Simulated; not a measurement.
## Relaxing a structure of BaF₂

The start is a generated cell, BaF2 placed in the AFLOW prototype A2B_tP6_129_ac_c (C38, as in Cu2Sb). A full variable-cell relaxation at zero pressure is run with PBEsol (plane waves to 420 eV, PAW, scalar-relativistic). The first steps use a coarse 6×6×4 k-mesh.

The start:
```yaml
crystal:
  lattice:
    - [4.13276, 0.00000, 0.00000]
    - [0.00000, 4.13276, 0.00000]
    - [0.00000, 0.00000, 6.30596]
  atoms:
    - { symbol: F, position: [0.00000, 0.00000, 0.00000] }
    - { symbol: F, position: [0.50000, 0.50000, 0.00000] }
    - { symbol: F, position: [0.50000, 0.00000, 0.27000] }
    - { symbol: F, position: [0.00000, 0.50000, 0.73000] }
    - { symbol: Ba, position: [0.50000, 0.00000, 0.70000] }
    - { symbol: Ba, position: [0.00000, 0.50000, 0.30000] }
```

Task: What is the largest force in the starting geometry, and on which atom (counted from 1)?

Result: 4.45 eV/Å, on Ba5, Ba6 (atoms numbered as listed).

Task: How does the volume change?

Result: -1.7 %, from 17.95 to 17.65 Å³/atom.

Task: How do the shortest distances between atoms change?

Result: The closest pairs of elements (up to four, under 3.6 Å), start → end: Ba–F 2.71 → 2.57 Å; F–F 2.68 → 2.81 Å.

Task: What band gap does the relaxed structure have at this level?

Result: 6.38 eV, direct within 0.03 eV (at Γ) (no spin-orbit coupling).

Task: Write out the relaxed structure.

Result: 
```cif
data_Ba2F4
_chemical_formula_sum 'F4 Ba2'
_space_group_name_H-M_alt 'P4/nmm :1'
_space_group_IT_number 129
_space_group_name_Hall 'P 4ab 2ab -1ab'
_cell_length_a 3.98020
_cell_length_b 3.98020
_cell_length_c 6.68505
_cell_angle_alpha 90.000
_cell_angle_beta 90.000
_cell_angle_gamma 90.000
loop_
_space_group_symop_operation_xyz
  'x, y, z'
  '-y+1/2, x+1/2, z'
  '-x, -y, z'
  'y+1/2, -x+1/2, z'
  'x+1/2, -y+1/2, -z'
  '-y, -x, -z'
  '-x+1/2, y+1/2, -z'
  'y, x, -z'
  '-x+1/2, -y+1/2, -z'
  'y, -x, -z'
  'x+1/2, y+1/2, -z'
  '-y, x, -z'
  '-x, y, z'
  'y+1/2, x+1/2, z'
  'x, -y, z'
  '-y+1/2, -x+1/2, z'
loop_
_atom_site_label
_atom_site_type_symbol
_atom_site_symmetry_multiplicity
_atom_site_Wyckoff_symbol
_atom_site_fract_x
_atom_site_fract_y
_atom_site_fract_z
_atom_site_occupancy
F1 F 2 a 0.00000 0.00000 0.00000 1
F2 F 2 c 0.50000 0.00000 0.36537 1
Ba1 Ba 2 c 0.00000 0.50000 0.24289 1
```

The space group stays P4/nmm (No. 129) (the run could not lower it), with 6 atoms in the primitive cell. Final values are on a 8×8×5 k-mesh of the relaxed cell. No spin polarisation in the result.

The run could not lose the symmetry of its start, so the end can be a saddle point.

The relaxed structure here is a generated cell of BaF2: the first start was made by placing the elements on the sites of a structure type, and the end was not matched to a known phase here, so it may be hypothetical. Known forms of BaF2 include space group No. 225.
